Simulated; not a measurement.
The slice is one period of a {110} plane through atoms; its size isn't given.

These are PBE (plane waves to 420 eV, PAW, scalar-relativistic) values and carry that method's errors. Inside the PAW spheres the values are not all-electron values, and peaks at nuclei hang on which shells count as valence.

```
|9988775544334444443344557788|
|7777665544556666665544556677|
|5555444455667788776655444455|
|4444334466778888887766443344|
|3333334466888899888866443333|
|4444334466778888887766443344|
|5555444455667788776655444455|
|7777665544556666665544556677|
|9988775544334444443344557788|
|9999775544332222223344557799|
|9988775533221111112233557788|
|7777664433221111112233446677|
|5555443322110000001122334455|
|4444332211110000001111223344|
|3333222211000000000011222233|
|4444332211110000001111223344|
|5555443322110000001122334455|
|7777664433221111112233446677|
|9988775533221111112233557788|
|9999775544332222223344557799|
```
Scale: ten equal steps from -2.24 (start of '0') to 1.15 (end of '9'), in the order '0123456789'. Values: log₁₀ of the valence density in e/Å³. The map has 14 points along u (two characters each, u = 0 at the left) and 20 along v (v = 0 in the bottom row). The scale is logarithmic, as a density can span decades between atoms and voids.

```
|xx@#. .:. .#@x|
|@@%- -%%%- -%@|
|%#= :@@@@@: =#|
|::  #@xxx@#  :|
|   .%@xxx@%.  |
|::  #@xxx@#  :|
|%#= :@@@@@: =#|
|@@%- -%%%- -%@|
|xx@#. .:. .#@x|
|xx@%-     -%@x|
|xx@#-     -#@x|
|@@%*:     :*%@|
|%#*-.     .-*#|
|::.         .:|
|              |
|::.         .:|
|%#*-.     .-*#|
|@@%*:     :*%@|
|xx@#-     -#@x|
|xx@%-     -%@x|
```
Scale: ten equal steps from 0.00 (start of ' ') to 0.86 (end of '@'), in the order ' .:-=+*#%@'. Values: electron localisation function (ELF). The map has 14 points along u (one character each, u = 0 at the left) and 20 along v (v = 0 in the bottom row). Points within 0.5 Å of a nucleus are blanked (x), as the pseudised field means little there.

Question: Which relaxed crystal do these maps come from?
A) CaF₂ (fluorite)
B) Mg₂Sn (antifluorite type, space group Fm-3m)
C) Ga₂Pt (fluorite type, space group Fm-3m)

Answer: A, CaF₂ (fluorite). Atoms on the slice: Ca at (0.50, 0.75); F at (0.00, 0.00); F at (0.00, 0.50)

All were relaxed with their symmetry unable to fall. At this level the bands of Mg2Sn touch or barely overlap; measurements give the solid a gap. Ga2Pt is run without spin polarisation. Spin-orbit coupling is left out. This is a high-temperature form of Ga2Pt.
